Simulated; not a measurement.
**Li2Fe2W: balancing the decomposition**

Method: DFT PBE, scalar-relativistic, plane waves, PAW. Settings: cutoff 420 eV, Γ-centred meshes spaced at most about 0.3 Å⁻¹, and about 0.25 Å⁻¹ or finer for metals (2π included), Gaussian smearing. Spin is collinear.

Formation energies are uncorrected and refer to the elements' standard structures at the same level.

Temperature and zero-point effects are left out. These runs have no spin–orbit coupling, which can matter for W. The magnetic state reached may not be the lowest.

A trial structure of Li2Fe2W (reached from: SrAl2Si2 type (P-3m1); relaxed: space group P-3m1 (No. 164), a = 4.139 Å, c = 5.350 Å) has a formation energy of 0.508 eV/atom. At its composition the lowest mixture among the elements and 3 reference phases computed alike (others may be missing) consists of these:

| phase | source | ΔE_f (eV/atom) |
| --- | --- | --- |
| Li (solid) | element | -0.004 |
| Fe2W (P6_3/mmc) | Materials Project | -0.036 |

The lowest database cell of Li (-0.004) lies slightly below the reference, hence the non-zero entry.

Question: Write the balanced decomposition and find its energy per atom, per formula unit and per mole of formula units.

Answer: Balancing Li, Fe and W gives Li2Fe2W → 2 Li + Fe2W. The left side holds 5 atoms, and the products take 2/5 (Li) and 3/5 (Fe2W) of them. The mixture therefore lies at 2/5 × (-0.004) + 3/5 × (-0.036) = -0.023 eV/atom. The reaction energy is -0.023 − (0.508) = -0.531 eV/atom. Times 5 atoms that is -2.655 eV per Li2Fe2W, and times 96.485 it is -256 kJ per mole of Li2Fe2W. Decomposition is downhill, so the trial structure is unstable against this mixture.
